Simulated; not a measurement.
Ga₂Pt (fluorite or antifluorite type, Fm-3m) at seven volumes, PBE (plane waves, PAW), scaled uniformly. One row is withheld.

```tsv
V (Å³/atom)	P (GPa)
16.443	?
16.985	8.22
17.527	3.70
18.069	0.01
18.611	-2.91
19.153	-5.21
19.695	-6.98
```

**Question.** Fit the shown pressures and predict the withheld one.

**Answer.** P = (3/2)B₀(x^(7/2) − x^(5/2))[1 + (3/4)(B′ − 4)(x − 1)] with x = (V₀/V)^(2/3). Least squares on the six rows gives V₀ = 18.071 Å³/atom, B₀ = 108 GPa, B′ = 6.61. At V = 16.443, x = 1.0650 and P = 13.88 GPa. The run itself gave 13.67 GPa.

The workflow started from an entry of the Crystallography Open Database (COD). Whether it is the stable phase at ambient conditions was not checked. The PBE relaxation kept the symmetry of its start; whether a distortion lowers the energy is not shown. No spin polarisation was allowed. Scalar-relativistic: spin–orbit coupling is off unless named, which matters more the heavier the elements.

Potentials: the later of the program's two PAW sets.
